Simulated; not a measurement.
YN:
```
YN
1.0
    0.00000     2.44787     2.44787
    2.44787     0.00000     2.44787
    2.44787     2.44787     0.00000
Y N
1 1
Direct
  0.00000   0.00000   0.00000
  0.50000   0.50000   0.50000
```

Relaxed with r²SCAN. Special points in fractions of this cell's reciprocal vectors: Γ (0.000, 0.000, 0.000); X (0.500, 0.000, 0.500); U (0.625, 0.250, 0.625); K (0.375, 0.375, 0.750); L (0.500, 0.500, 0.500); W (0.500, 0.250, 0.750).

Task: List the band energies nearest the valence-band maximum at these points for plane-wave PAW r²SCAN with spin–orbit coupling.

Result: In eV from the valence-band maximum; about four levels below and three above (degenerate sets whole), none deeper than 8.9 eV; points with the same levels are listed once.

| k | below | above |
|---|---|---|
| Γ | 0.00 0.00 0.00 0.00 | 3.52 3.52 3.52 3.52 |
| X | -0.46 -0.46 -0.37 -0.37 | 0.56 0.56 7.29 7.29 |
| U | -1.62 -1.62 -1.35 -1.35 | 2.84 2.84 6.76 6.76 |
| L | -2.30 -2.30 -2.30 -2.30 | 6.19 6.19 6.81 6.81 |
| W | -1.61 -1.61 -1.49 -1.49 | 4.41 4.41 4.44 4.44 |

Space group Fm-3m (rock salt). Symmetry was held in the r²SCAN relaxation. The run is not spin-polarised.

Potentials: the later of the program's two PAW sets.
